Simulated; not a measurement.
TiO₂ (anatase, space group No. 141) at seven volumes, DFT-PBEsol with PAW potentials, shape and atoms relaxed at each. One row is withheld.

| V (Å³/atom) | P (GPa) | gap on the k-mesh (eV) |
|---|---|---|
| 10.299 | 18.61 | 1.91 |
| 10.638 | ? | ? |
| 10.978 | 5.72 | 2.09 |
| 11.317 | 0.01 | 2.13 |
| 11.657 | -5.20 | 2.15 |
| 11.996 | -9.84 | 2.15 |
| 12.336 | -13.92 | 2.13 |

**Question.** Fit the shown pressures and predict the withheld one.

**Answer.** P = (3/2)B₀(x^(7/2) − x^(5/2))[1 + (3/4)(B′ − 4)(x − 1)] with x = (V₀/V)^(2/3). Least squares on the six rows gives V₀ = 11.317 Å³/atom, B₀ = 179 GPa, B′ = 2.20. At V = 10.638, x = 1.0421 and P = 11.82 GPa. The run itself gave 11.88 GPa.

**Question.** Do the same for the gap.

**Answer.** A parabola in y = ln(V/V₀) gives E_g = 2.13 + (1.1)y + (-13)y² eV; at y = -0.0619 that is 2.01 eV. The run gave 2.01 eV.

Space group I4_1/amd (anatase). Symmetry was held in the PBEsol relaxation. The run is not spin-polarised.

Potentials: the earlier of the program's two PAW sets. The files were generated under PBE; for other functionals the program regenerates the frozen cores, and for LDA and PBEsol the local potential too.
